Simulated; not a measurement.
With plane-wave PAW PBEsol, BN in the CsCl type structure (Pm-3m) relaxes to a = 2.300 Å. B has 8 nearest neighbours from 1.99 Å (cubic); N has 8 nearest neighbours from 1.99 Å (cubic). Against the elements it lies at 224 kJ/mol-atom, with no fitted shifts.

Electronic character: metallic (no gap).

An equation-of-state fit gives a bulk modulus of 267 GPa. The relaxed-ion elastic constants in GPa are C11 = 436, C12 = 180, C44 = -166.

The start of the workflow was typed in or built on a structure type; neither database checked (COD, Materials Project) lists it. It is not the phase usual at ambient conditions (space group No. 186, 194, 216). Symmetry was held in the PBEsol relaxation. At this level the phase is dynamically unstable (imaginary phonons). The volume moved by 29 % from the start of the relaxation. Its formation energy is positive at this level, so the cell may be metastable or incomplete. As this level gives no gap, shear constants depend on the k-mesh and smearing (Fermi–Dirac, 0.1 eV here). The references are the lowest solids computed at this level, not always the standard phases (solids in place of the gases).

Potentials: the later of the program's two PAW sets.
